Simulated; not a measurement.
AlN:
```xyz
2
Lattice="0.0000 2.0223 2.0223 2.0223 0.0000 2.0223 2.0223 2.0223 0.0000" Properties=species:S:1:pos:R:3 pbc="T T T"
Al     2.0223     2.0223     2.0223
N      0.0000     0.0000     0.0000
```

Relaxed with PBEsol. PBEsol (plane waves, PAW) gives a gap of 4.55 eV.

### Question
What gap does HSE06 give on the same cell (PAW)?

### Answer
6.03 eV, 1.48 eV more. The hybrid was solved on a coarser mesh and at special points; its gap is the smallest among all of these.

```tsv
k	v1 PBEsol	c1 PBEsol	v1 HSE06	c1 HSE06
Γ	0.00	5.64	?	?
X	-2.82	4.55	-3.04	6.03
L	-1.09	6.04	?	?
W	-3.94	8.05	?	?
K	-2.31	5.77	?	?
```

### Question
Top valence (v1) and lowest conduction level (c1) in eV from each method's valence maximum (which need not be a listed point): supply the withheld HSE06 values.

### Answer

- Γ, v1 HSE06: 0.00
- Γ, c1 HSE06: 7.19
- W, v1 HSE06: -4.17
- W, c1 HSE06: 9.74
- K, v1 HSE06: -2.50
- K, c1 HSE06: 7.27
- L, v1 HSE06: -1.18
- L, c1 HSE06: 7.54

Cost on shared cores: the PBEsol run (SCF on a 12×12×12 mesh, then bands and DOS) very roughly 4 core-seconds, the HSE06 run (SCF on 9×9×9, then a few points) around 40 core-seconds (rough); the tasks are unlike.

Space group Fm-3m (rock salt). This is a known high-pressure phase of the composition, computed here at zero pressure and temperature. The PBEsol relaxation kept the symmetry of its start; phonons on a q-mesh show no instability. The volume moved by -16 % from the start of the relaxation.

Potentials: the earlier of the program's two PAW sets. The files were generated under PBE; for other functionals the program regenerates the frozen cores, and for LDA and PBEsol the local potential too.
